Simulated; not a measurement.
In the unnamed program at the r²SCAN+D4 level (PAW), Co in the dhcp (α-La type) structure (P6_3/mmc) relaxes to a = 2.465 Å, c = 8.051 Å. Co on 2a has 12 nearest neighbours from 2.47 Å (cuboctahedral); Co on 2c has 12 nearest neighbours from 2.47 Å (anticuboctahedral).

Electronic character: metallic (no gap). The magnetic state found is ferromagnetic.

The workflow started from a Materials Project entry (that database holds measured and hypothetical structures alike). Its sites differ from those of the usual phase in this space group: another stacking or structure type. The cell was relaxed with r²SCAN+D4 under the symmetry of its start; its stability against distortions is not shown here. Magnetic state: ferromagnetic, chosen from 5 collinear starts compared on coarse meshes (ties went to the first, and starts can fall back to one state), not a proven ground state. Other orbital occupations within this spin state were not tried. For itinerant 3d metals, meta-GGAs of the SCAN family and hybrids are commonly reported to give too large moments. The pairwise dispersion correction was not fitted to metals. Axis ratios of metals converge slowly with the k-mesh, so a and c are less sure than the volume.

Potentials: the later of the program's two PAW sets.
